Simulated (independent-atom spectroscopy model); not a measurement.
## X-ray fluorescence of Ta₆V₃Fe₃C₂

Material: Ta₆V₃Fe₃C₂, density 12.396 g/cm³ (from a DFT-relaxed cell). Calculated with the Sherman equation for a thick sample under monochromatic light: primary fluorescence only, ideal detector. Only a fixed set of main lines is modelled (Kα, Kβ; from Sc Lℓ, Lη, Lα, Lβ1-4,6,15, Lγ1-3; from Gd Mα and Mβ, which are rough), and Siegbahn partners within 80 eV are merged at their weighted mean. Lines under 1 keV or 0.3 % are left out.

Conditions: 20.216 keV photons, incidence 30°, take-off 60° from the surface.

```
energy (keV)  assignment  relative intensity  depth (μm)
       1.709    Ta Mα1,2                 3.3        0.48
       1.766       Ta Mβ                0.77        0.33
       4.950     V Kα1,2                 4.7         1.3
       5.427     V Kβ1,3                0.75         1.6
       6.400    Fe Kα1,2                15.3         1.9
       7.058    Fe Kβ1,3                 2.5         2.3
       7.173       Ta Lℓ                 3.7         2.1
       8.140    Ta Lα1,2               100.0         2.6
       8.428       Ta Lη                 1.8         2.8
       9.213      Ta Lβ4                13.9         3.2
       9.316      Ta Lβ6                 1.4         3.3
       9.343      Ta Lβ1                79.2         3.3
       9.488      Ta Lβ3                18.5         3.4
       9.651   Ta Lβ2,15                22.9         3.4
      10.895      Ta Lγ1                11.9         2.7
      11.251    Ta Lγ2,3                 5.9         2.4
```

The depth is the 1/e sampling depth of each line in this geometry.

No peak is listed for C: its lines are not excited, lie outside the range or fall under the cut.
